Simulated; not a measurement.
Problem. Na (hcp (Mg type), P6_3/mmc) is relaxed with plane-wave PAW LDA. What lattice parameters of the conventional cell result?

Solution. a = 3.594 Å, c = 5.966 Å.

The first step of the workflow began from a Materials Project structure, measured or hypothetical; the Crystallography Open Database files this formula in space group No. 194, but the cells were not matched. It is not the phase usual at ambient conditions (space group No. 229). The LDA relaxation kept the symmetry of its start; of distortions, only those at the zone centre were tested. Axis ratios of metals converge slowly with the k-mesh, so a and c are less sure than the volume.

Potentials: the earlier of the program's two PAW sets. The files were generated under PBE; for other functionals the program regenerates the frozen cores, and for LDA and PBEsol the local potential too.
